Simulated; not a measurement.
An input:

Input:
```yaml
crystal:
  lattice:
    - [3.3603293364, 0.0, 0.0]
    - [-1.6801646682, 2.9101305704, 0.0]
    - [0.0, 0.0, 16.5707986511]
  atoms:
    - { symbol: Ti, position: [0.0, 0.0, 0.5] }
    - { symbol: Ti, position: [0.0, 0.0, 0.8333119055] }
    - { symbol: Ti, position: [0.0, 0.0, 0.1666880945] }
    - { symbol: S, position: [0.3333333333, 0.6666666667, 0.5861760748] }
    - { symbol: S, position: [0.3333333333, 0.6666666667, 0.9194898407] }
    - { symbol: S, position: [0.3333333333, 0.6666666667, 0.2528636858] }
    - { symbol: S, position: [0.6666666667, 0.3333333333, 0.7471363142] }
    - { symbol: S, position: [0.6666666667, 0.3333333333, 0.0805101593] }
    - { symbol: S, position: [0.6666666667, 0.3333333333, 0.4138239252] }
kpoints:
  mp_grid: { grid: [14, 14, 3] }
  band_path:
    path:
      - [[0.0, 0.0, 0.0], [0.5, 0.0, 0.0], [0.3333333333, 0.3333333333, 0.0], [0.0, 0.0, 0.0], [0.0, 0.0, 0.5], [0.5, 0.0, 0.5], [0.3333333333, 0.3333333333, 0.5], [0.0, 0.0, 0.5]]  # Γ-M-K-Γ-A-L-H-A
      - [[0.5, 0.0, 0.5], [0.5, 0.0, 0.0]]  # L-M
      - [[0.3333333333, 0.3333333333, 0.5], [0.3333333333, 0.3333333333, 0.0]]  # H-K
    npoints: 12
basis: { xc_grid: 2 }
hamiltonian:
  xc: pbe
  dispersion: d3bj
  pseudopotentials: { kind: paw }
scf:
  n_extra_bands: 18
  convergence: { dr2_threshold: 0.0000000001 }
  occupations: { method: gaussian, width: 0.05 }
checkpoint: { write: metal.run }
output:
  forces: true
  stress: true
  eigenvalues: true
  cutoff_correction: 700 eV
  dos:
    e_range: [-15.0, 12.0]
    de: 0.05
    nscf_kmesh: { grid: [21, 21, 4] }
    projected: { site_lists: { cell: [S, Ti] } }
```

Q: How many symmetry operations and irreducible k-points will the run report?

A: 12 operations, 64 of 588 k-points.

Q: With a cutoff of 420 eV, how many plane waves at Γ?

A: 3211.

It took around 4 core-minutes (rough) on shared server cores.

Space group P-3m1 (CdI2 type). The cell was relaxed with PBE+D3(BJ) under the symmetry of its start. The run is not spin-polarised.

Potentials: the later of the program's two PAW sets.

The program is a plane-wave DFT code.
